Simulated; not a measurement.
Given:

AlCo:
```cif
data_Al2Co2
_chemical_formula_sum 'Al2 Co2'
_space_group_name_H-M_alt 'P 1'
_space_group_IT_number 1
_cell_length_a 4.88015
_cell_length_b 4.88015
_cell_length_c 3.97915
_cell_angle_alpha 90.000
_cell_angle_beta 90.000
_cell_angle_gamma 148.227
loop_
_space_group_symop_operation_xyz
  'x, y, z'
loop_
_atom_site_label
_atom_site_type_symbol
_atom_site_fract_x
_atom_site_fract_y
_atom_site_fract_z
_atom_site_occupancy
Al1 Al 0.66830 0.33170 0.25000 1
Co1 Co 0.93716 0.06284 0.25000 1
Al2 Al 0.33170 0.66830 0.75000 1
Co2 Co 0.06284 0.93716 0.75000 1
```
The run is spin-polarised; directions of the spins, atom by atom: 0 ↑ 0 ↑.

This is the r²SCAN-relaxed structure.

### Question
All from the unnamed program at the r²SCAN level (PAW), unless another level is named. Predict the formation energy from the elements (no fitted shifts).

### Answer
-0.17 eV/atom.

### Question
Give the density of states at the Fermi level.

### Answer
0.64 states/eV per atom (mean over ±0.08 eV).

Space group Cmcm. The start of the workflow was typed in or built on a structure type; neither database checked (COD, Materials Project) lists it. Its standing as an ambient phase is unchecked. The r²SCAN relaxation kept the symmetry of its start; its stability against distortions is not shown here. Spin order of the final state: ferromagnetic, chosen from 2 collinear starts compared on coarse meshes (ties went to the first, and starts can fall back to one state), not a proven ground state. Other orbital occupations within this spin state were not tried. The references are the lowest solids computed at this level, not always the standard phases.

Potentials: the earlier of the program's two PAW sets.
